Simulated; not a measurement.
In (body-centred tetragonal), relaxed with PBE (plane waves, PAW): a = b = 3.4529 Å, c = 4.6036 Å, α = β = γ = 90.00°.

Problem. The same phase is relaxed and computed with LDA in the same code. What is the cell now?

Solution. a = 3.3324 Å, b = 3.3324 Å, c = 4.4324 Å, α = 90.00°, β = 90.00°, γ = 90.00°.

Relaxed far from the usual cell of the phase: In, body-centred tetragonal with PBE; In, body-centred tetragonal with LDA. All cells were relaxed under the symmetry of their starts (and spin orders); stability against distortions was not tested throughout. Scalar-relativistic: spin–orbit coupling is off unless named, which matters more the heavier the elements.

Potentials: the earlier of the program's two PAW sets. The files were generated under PBE; for other functionals the program regenerates the frozen cores, and for LDA and PBEsol the local potential too.

The program is a plane-wave DFT code.
